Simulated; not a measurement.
TaRu:
```
TaRu
1.0
    3.04606     0.00000     0.00000
    0.00000     3.04606     0.00000
    0.00000     0.00000     3.39093
Ta Ru
1 1
Direct
  0.50000   0.50000   0.50000
  0.00000   0.00000   0.00000
```

Relaxed with DFT-r²SCAN with PAW potentials. Indices refer to the conventional cell of P4/mmm, a = 3.0461 Å, b = 3.0461 Å, c = 3.3909 Å, α = 90.00°, β = 90.00°, γ = 90.00°.

Simulate the powder diffraction pattern (Fe Kα, λ = 1.93735 Å; lines above 1 %) up to 2θ = 90°.

Simulated powder pattern, Fe Kα, λ = 1.93735 Å (kinematic, ideal powder, no thermal factors, no anomalous dispersion; the 30 strongest lines at most, above 1 %, up to 2θ = 90°):

```
2θ (°)  d (Å)  I/Imax (%)    hkl
------  -----  ----------  -----
33.20   3.391         5.4  (001)
37.09   3.046         8.3  (100)
50.61   2.266         100  (101)
53.45   2.154          43  (110)
64.39   1.818         4.2  (111)
69.69   1.695          10  (002)
78.99   1.523          15  (200)
81.67   1.481         2.5  (102)
88.41   1.389         2.1  (201)
```

The workflow started from a Materials Project entry (that database holds measured and hypothetical structures alike); the Crystallography Open Database files this formula in space group No. 123, but the cells were not matched. Whether it is the stable phase at ambient conditions was not checked. The cell was relaxed with r²SCAN under the symmetry of its start; its stability against distortions is not shown here. No spin polarisation was allowed. Axis ratios of metals converge slowly with the k-mesh, so a and c are less sure than the volume. Scalar-relativistic: spin–orbit coupling is off unless named, which matters more the heavier the elements.

Potentials: the earlier of the program's two PAW sets. The files were generated under PBE; for other functionals the program regenerates the frozen cores, and for LDA and PBEsol the local potential too.
